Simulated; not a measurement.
# BiAsSe and its competing phases

Method: DFT PBE, scalar-relativistic, plane waves, PAW. All cells share a 420 eV cutoff and Γ-centred k meshes spaced at most about 0.3 Å⁻¹ (about 0.25 or finer for metals, 2π included). No spin polarisation.

Energies over the elements count from the elements' standard structures at the same level, with no fitted energy shifts.

Temperature and zero-point effects are left out. Weakly bound directions are ill-defined at this level, which has no dispersion term (Bi2Se3 R-3m). These runs have no spin–orbit coupling, which can matter for Bi. The reference forms of As and Se are held partly by dispersion forces, which this level lacks.

The competitors are the elements and 12 reference phases of this chemical system (from databases or known types, among them As2Se, As2Se3, As4Se3, AsSe, Bi2Se, Bi2Se3, Bi3As, Bi3Se4), relaxed at the same level; other known phases may be missing.

The candidate was reached from: random cell.

```
CELL_PARAMETERS angstrom
3.91557 0.00000 0.00000
0.00000 3.91557 0.00000
0.00000 0.00000 5.48528
ATOMIC_POSITIONS crystal
Bi 0.00000 0.00000 0.48062
As 0.50000 0.50000 0.24100
Se 0.50000 0.50000 0.79988
```

**Question.** Is it stable, and against what?

**Answer.** Not stable. Its formation energy is 0.069 eV/atom. The lowest competing mixture at this composition is this:

```tsv
phase	space group	source	share of atoms	ΔE_f (eV/atom)
Bi	-	element	0.1111	0.000
As	-	element	0.3333	-0.0005
Bi2Se3	R-3m (No. 166)	Materials Project	0.5556	-0.392
```

The lowest database cell of As (-0.0005) lies slightly below the reference, hence the non-zero entry.

The mixture lies at -0.218 eV/atom, and the candidate lies 0.29 eV/atom above it. The candidate matches no cell in the subsets of the Crystallography Open Database and the Materials Project at hand. The margin is far too high for a likely synthesis.
